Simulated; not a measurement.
Relaxed-ion elastic tensor of Re (diamond, Fd-3m) in GPa (Voigt order), DFT-PBEsol with PAW potentials; density 14.13 g/cm³, 21.89 Å³ per atom.

```
  210    182    182    0.0    0.0    0.0
  182    210    182    0.0    0.0    0.0
  182    182    210    0.0    0.0    0.0
  0.0    0.0    0.0  -62.1    0.0    0.0
  0.0    0.0    0.0    0.0  -62.1    0.0
  0.0    0.0    0.0    0.0    0.0  -62.1
```

Is the crystal mechanically stable?

No: the smallest eigenvalue of C is -62.1 GPa.

The start of the workflow was typed in or built on a structure type; neither database checked (COD, Materials Project) lists it. It is not the phase usual at ambient conditions (space group No. 194). The PBEsol relaxation kept the symmetry of its start. At this level the phase is mechanically unstable. The run is not spin-polarised. As this level gives no gap, shear constants depend on the k-mesh and smearing (Fermi–Dirac, 0.1 eV here). Scalar-relativistic: spin–orbit coupling is off unless named, which matters more the heavier the elements.

Potentials: the earlier of the program's two PAW sets. The files were generated under PBE; for other functionals the program regenerates the frozen cores, and for LDA and PBEsol the local potential too.
